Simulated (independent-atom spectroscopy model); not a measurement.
Calculated: specular X-ray reflectivity by Parratt recursion with Névot-Croce roughness and Henke factors; no beam divergence or background; θ is the grazing angle of incidence, not 2θ. Photon energy 8047.8 eV (λ = 1.5406 Å).

**Question.** A film of W lies on SiO₂ (density 2.2 g/cm³, roughness 0.89 nm). What thickness, density and surface roughness give this curve?

(θ (°), log₁₀ R): (0.080, -0.01), (0.110, -0.02), (0.140, -0.02), (0.170, -0.03), (0.200, -0.03), (0.230, -0.04), (0.260, -0.04), (0.290, -0.05), (0.320, -0.06), (0.350, -0.07), (0.380, -0.08), (0.410, -0.09), (0.440, -0.11), (0.470, -0.14), (0.500, -0.21), (0.530, -0.41), (0.560, -0.62), (0.590, -0.96), (0.620, -1.00), (0.650, -1.10), (0.680, -1.54), (0.710, -1.36), (0.740, -1.38), (0.770, -1.82), (0.800, -1.84), (0.830, -1.63), (0.860, -1.81), (0.890, -2.24), (0.920, -2.10), (0.950, -1.93), (0.980, -2.11), (1.010, -2.50), (1.040, -2.39), (1.070, -2.22), (1.100, -2.33), (1.130, -2.67), (1.160, -2.70), (1.190, -2.50), (1.220, -2.52), (1.250, -2.77), (1.280, -2.94), (1.310, -2.79), (1.340, -2.73), (1.370, -2.87), (1.400, -3.09), (1.430, -3.07), (1.460, -2.96), (1.490, -3.00), (1.520, -3.18), (1.550, -3.28)

**Answer.** The curve was made with thickness 30.4 nm, density 17.39 g/cm³ and roughness 0.27 nm. In a fit the fringe spacing fixes the thickness, the fringe contrast, and the critical angle where the film's is the higher one, the density, and the decay at high angle the roughness.
